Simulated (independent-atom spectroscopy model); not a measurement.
# Li₄Mn₃CuP₄O₁₆: electron backscattering and penetration

Material: Li₄Mn₃CuP₄O₁₆, density 3.427 g/cm³ (from a DFT-relaxed cell). Monte Carlo simulation with 6000 electron tracks, free-atom Dirac elastic cross sections and the Joy-Luo stopping power; no straggling, secondaries or channelling.

Input settings:

```yaml
task: "sem"
elements: ["Li", "Mn", "Cu", "P", "O"]
counts: [4, 3, 1, 4, 16]
density: 3.427   # g/cm^3
beam_energy: [3, 20, 50]   # keV
tilt: 30   # deg
```

Beam tilt 30° from the normal.

| beam (keV) | backscatter coefficient | mean exit energy / beam energy | depth holding 99 % of tracks (nm) | median deposition depth (nm) | radius holding 90 % of exits (nm) |
| --- | --- | --- | --- | --- | --- |
| 3 | 0.21 | 0.64 | 100 | 35 | 63 |
| 20 | 0.20 | 0.64 | 2500 | 860 | 1600 |
| 50 | 0.20 | 0.63 | 12000 | 4100 | 8200 |

Run: 1.6 s of CPU time on 1 thread of Intel(R) Xeon(R) Processor @ 2.60GHz (shared host), peak memory 0.87 GiB.
